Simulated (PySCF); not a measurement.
A molecule has these computed properties:

* **orbital gap (PBE/def2-TZVPD, PySCF; gas phase, geometry PBE0-D3(BJ)/def2-SVP)**: 1.32 eV
* **mean static polarisability (PBE/def2-TZVPD, PySCF; gas phase, geometry PBE0-D3(BJ)/def2-SVP)**: 50.7 bohr³
* **orbital gap (B3LYP/def2-TZVPD, PySCF; gas phase, geometry PBE0-D3(BJ)/def2-SVP)**: 3.12 eV
* **mean static polarisability (B3LYP/def2-TZVPD, PySCF; gas phase, geometry PBE0-D3(BJ)/def2-SVP)**: 49.7 bohr³
* **highest occupied level (B3LYP/def2-TZVPD, PySCF; gas phase, geometry PBE0-D3(BJ)/def2-SVP)**: -13.59 eV
* **highest occupied level (PBE/def2-TZVPD, PySCF; gas phase, geometry PBE0-D3(BJ)/def2-SVP)**: -12.58 eV

Q: Identify it. All four candidates are cations, computed as closed-shell singlets.
A. BiCl2+ (SMILES [Cl][Bi+][Cl])
B. CHI2+ (SMILES I[CH+]I)
C. CF3+ (SMILES F[C+](F)F)
D. C2HCl2+ (SMILES Cl[C+]=CCl)

A: D, C2HCl2+ (SMILES Cl[C+]=CCl). The others differ: CF3+ (SMILES F[C+](F)F) has orbital gap 7.74 eV (PBE/def2-TZVPD, PySCF; gas phase, geometry TPSSh-D3(BJ)/def2-TZVP) and mean static polarisability 14.2 bohr³ (PBE/def2-TZVPD, PySCF; gas phase, geometry TPSSh-D3(BJ)/def2-TZVP); BiCl2+ (SMILES [Cl][Bi+][Cl]) has orbital gap 2.55 eV (PBE/def2-TZVPD, PySCF; gas phase, geometry B3LYP-D3(BJ)/def2-TZVP) and mean static polarisability 63.7 bohr³ (PBE/def2-TZVPD, PySCF; gas phase, geometry B3LYP-D3(BJ)/def2-TZVP); CHI2+ (SMILES I[CH+]I) has mean static polarisability 78.4 bohr³ (PBE/def2-TZVPD, PySCF; gas phase, geometry PBE-D3(BJ)/def2-SVP) and orbital gap 1.94 eV (PBE/def2-TZVPD, PySCF; gas phase, geometry PBE-D3(BJ)/def2-SVP).
